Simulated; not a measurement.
How far is this Be₂H from the hull?

The calculation used DFT PBE, scalar-relativistic, plane waves, PAW. Settings: cutoff 420 eV, Γ-centred meshes spaced at most about 0.3 Å⁻¹, and about 0.25 Å⁻¹ or finer for metals (2π included), Gaussian smearing. No spin polarisation.

The zero of energy is the elements' standard structures at the same level (H₂ as a molecule); no fitted shifts are applied.

Temperature and zero-point effects are left out. Weakly bound directions are ill-defined at this level, which has no dispersion term (Be2H P4/nmm). With hydrogen, zero-point motion can shift formation energies by some tens of meV/atom.

The competitors are the elements and 1 reference phase of this chemical system (from databases or known types: BeH2), relaxed at the same level; other known phases may be missing.

The candidate was reached from: random cell.

```cif
data_structure
_symmetry_space_group_name_H-M 'P4/nmm:1'
_symmetry_Int_Tables_number 129
_cell_length_a 4.0115
_cell_length_b 4.0115
_cell_length_c 3.4779
_cell_angle_alpha 90.000
_cell_angle_beta 90.000
_cell_angle_gamma 90.000
_cell_volume 55.97
loop_
_atom_site_label
_atom_site_type_symbol
_atom_site_symmetry_multiplicity
_atom_site_Wyckoff_symbol
_atom_site_fract_x
_atom_site_fract_y
_atom_site_fract_z
_atom_site_occupancy
Be1 Be 4 d 0.25000 0.75000 0.00000 1
H1 H 2 c 0.50000 0.00000 0.25308 1
```

**Question.** Into what would it decompose?

**Answer.** Its formation energy is 0.773 eV/atom. The lowest competing mixture at this composition is this:

```csv
phase,space group,source,share of atoms,ΔE_f (eV/atom)
Be,-,element,0.5000,0.000
BeH2,Ibam (No. 72),Materials Project,0.5000,-0.053
```

The mixture lies at -0.026 eV/atom, and the candidate lies 0.80 eV/atom above it. The candidate matches no cell in the subsets of the Crystallography Open Database and the Materials Project at hand. A phase this far over the hull is unlikely to be made.
